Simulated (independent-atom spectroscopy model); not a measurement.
## Angle-resolved photoemission from 0.42 nm Pd on Si

Model calculation of the angle-resolved photoelectron peak ratio of a uniform film on a substrate, with effective attenuation lengths from TPP-2M inelastic mean free paths (nominal band gaps) corrected for elastic scattering by the single-scattering albedo, Dirac-Hartree-Slater cross sections, magic-angle geometry in the dipole approximation. Angles are from the surface normal. Film Pd (11.33 g/cm³) on Si (2.33 g/cm³), photon energy 1486.7 eV, peaks Pd 3d5/2 (film) and Si 2s (substrate).

Attenuation lengths: 1.23 nm for the film peak in the film, 1.40 nm for the substrate peak in the film and 2.75 nm in the substrate.

The ratio is R = R∞·[1 − exp(−d/(L_f cos θ))]/exp(−d/(L_s cos θ)), with L_f and L_s the first two lengths and R∞ = 5.648 the ratio of the bulk signals, which holds the third.

| emission angle (°) | film/substrate ratio |
| --- | --- |
| 0 | 2.20 |
| 10 | 2.24 |
| 20 | 2.36 |
| 30 | 2.60 |
| 40 | 3.00 |
| 45 | 3.30 |
| 50 | 3.70 |
| 55 | 4.27 |
